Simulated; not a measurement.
Relaxed-ion elastic tensor of WC (rock salt, Fm-3m) in GPa (Voigt order), plane-wave PAW PBEsol; density 15.85 g/cm³, 10.26 Å³ per atom.

|  | 1 | 2 | 3 | 4 | 5 | 6 |
|---|---|---|---|---|---|---|
| 1 | 808 | 182 | 182 | 0.0 | 0.0 | 0.0 |
| 2 | 182 | 808 | 182 | 0.0 | 0.0 | 0.0 |
| 3 | 182 | 182 | 808 | 0.0 | 0.0 | 0.0 |
| 4 | 0.0 | 0.0 | 0.0 | 123 | 0.0 | 0.0 |
| 5 | 0.0 | 0.0 | 0.0 | 0.0 | 123 | 0.0 |
| 6 | 0.0 | 0.0 | 0.0 | 0.0 | 0.0 | 123 |

**Question.** Is the crystal mechanically stable?

**Answer.** Yes: the smallest eigenvalue of C is 123 GPa.

**Question.** Work out the Voigt, Reuss and Hill averages.

**Answer.** K_V = 390, K_R = 390, K_H = 390; G_V = 199, G_R = 163, G_H = 181 GPa.

**Question.** Give Young's modulus, Poisson's ratio, Pugh's ratio and the universal anisotropy index.

**Answer.** E = 9KG/(3K + G) = 470 GPa; ν = 0.30; K/G = 2.16 (ductile by the Pugh limit of 1.75); A_U = 5G_V/G_R + K_V/K_R − 6 = 1.12.

**Question.** Estimate the sound speeds and the Debye temperature.

**Answer.** v_l = √((K + 4G/3)/ρ) = 6310 m/s, v_t = √(G/ρ) = 3380 m/s, mean 3770 m/s; Θ = (h/k)(3n/4πV)^(1/3) v_m = 517 K.

**Question.** Give the Zener ratio and Young's modulus along [100], [110] and [111].

**Answer.** A = 2C44/(C11 − C12) = 0.39; 1/E = S11 − 2(S11 − S12 − S44/2)Γ with Γ = 0, 1/4, 1/3 gives 741, 388, 335 GPa.

**Question.** Solve the Christoffel equation for the three sound speeds along [100], [110], [111].

**Answer.** Eigenvalues of C_ijkl n_j n_l equal ρv². In km/s, slowest first: [100] 2.79, 2.79, 7.14; [110] 2.79, 4.44, 6.24; [111] 3.97, 3.97, 5.92.

The first step of the workflow began from a Materials Project structure, measured or hypothetical; the Crystallography Open Database copy checked does not list it. It is not the phase usual at ambient conditions (space group No. 187). The PBEsol relaxation kept the symmetry of its start; its stability against distortions is not shown here. The run is not spin-polarised. Its formation energy is positive at this level, so the cell may be metastable or incomplete. As this level gives no gap, shear constants depend on the k-mesh and smearing (Fermi–Dirac, 0.1 eV here). Spin–orbit coupling is left out wherever it is not named.

Potentials: the earlier of the program's two PAW sets. The files were generated under PBE; for other functionals the program regenerates the frozen cores, and for LDA and PBEsol the local potential too.
